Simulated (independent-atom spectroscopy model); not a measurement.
# KTi₃FeO₈: microprobe k-ratios

Material: KTi₃FeO₈, density 3.871 g/cm³ (from a DFT-relaxed cell). k-ratios are calculated against notional pure-element standards by Monte Carlo with 8000 tracks; absorption is included, secondary fluorescence is not, and H to Be give no line. Absorption of lines under 1 keV comes from tables that are poor there, so their k-ratios are uncertain by tens of per cent; lines near an edge of the matrix are ill-defined too.

Beam 15 keV at normal incidence, take-off angle 40°.

| line | mass share (%) | k-ratio | k / mass fraction | escaping fraction | mean depth (nm) |
| --- | --- | --- | --- | --- | --- |
| K Kα | 10.7 | 0.103 | 0.97 | 0.94 | 420 |
| Ti Kα | 39.2 | 0.353 | 0.90 | 0.96 | 380 |
| Fe Kα | 15.2 | 0.134 | 0.88 | 0.96 | 330 |
| O Kα | 34.9 | 0.0821 | 0.24 | 0.14 | 500 |

Run: 0.52 s of CPU time on 1 thread of Intel(R) Xeon(R) Processor @ 2.60GHz (shared host), peak memory 0.87 GiB. The time includes the standards where they had not yet been cached.
